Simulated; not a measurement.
B2CO in space group P-4m2 (No. 115; B on 2g, C on 1a, O on 1c) under volume change, r²SCAN in a plane-wave PAW code, shape and atoms relaxed at each volume.

```tsv
V (Å³/atom)	E − E(relaxed) (meV/atom)	P (GPa)	gap on the k-mesh (eV)
5.841	56.1	33.51	2.25
6.033	23.7	20.72	2.23
6.226	5.7	9.63	2.21
6.419	0.0	0.00	2.19
6.611	5.1	-8.35	2.15
6.804	19.6	-15.62	2.11
6.996	42.3	-21.93	2.07
```

Q: What does a third-order Birch–Murnaghan fit give for V₀, B₀ and B′?

A: V₀ = 6.42 Å³/atom, B₀ = 299 GPa, B′ = 3.7.

Q: How does the gap respond to pressure near equilibrium?

A: dE_g/d ln V ≈ -1.0 eV, so dE_g/dP = −(dE_g/d ln V)/B₀ ≈ 3.5 meV/GPa (for the gap sampled on this mesh).

The start of the workflow was typed in or built on a structure type; neither database checked (COD, Materials Project) lists it. Its standing as an ambient phase is unchecked. Symmetry was held in the r²SCAN relaxation; whether a distortion lowers the energy is not shown.

Potentials: the earlier of the program's two PAW sets. The files were generated under PBE; for other functionals the program regenerates the frozen cores, and for LDA and PBEsol the local potential too.
